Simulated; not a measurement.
GaFe$_{3}$ (Cu3Au type, Pm-3m) at seven volumes, plane-wave PAW PBE, scaled uniformly. One row is withheld.

```csv
V (Å³/atom),P (GPa)
11.114,19.24
11.481,11.84
11.847,5.50
12.213,0.00
12.580,-4.81
12.946,-8.89
13.313,?
```

### Question
Fit the shown pressures and predict the withheld one.

### Answer
P = (3/2)B₀(x^(7/2) − x^(5/2))[1 + (3/4)(B′ − 4)(x − 1)] with x = (V₀/V)^(2/3). Least squares on the six rows gives V₀ = 12.212 Å³/atom, B₀ = 171 GPa, B′ = 3.82. At V = 13.313, x = 0.9441 and P = -12.52 GPa. The run itself gave -12.29 GPa.

The workflow started from an entry of the Crystallography Open Database (COD). Its standing as an ambient phase is unchecked. Symmetry was held in the PBE relaxation; whether a distortion lowers the energy is not shown. Magnetic state: ferromagnetic, chosen from 4 collinear starts compared on coarse meshes (ties went to the first, and starts can fall back to one state), not a proven ground state.

Potentials: the later of the program's two PAW sets.
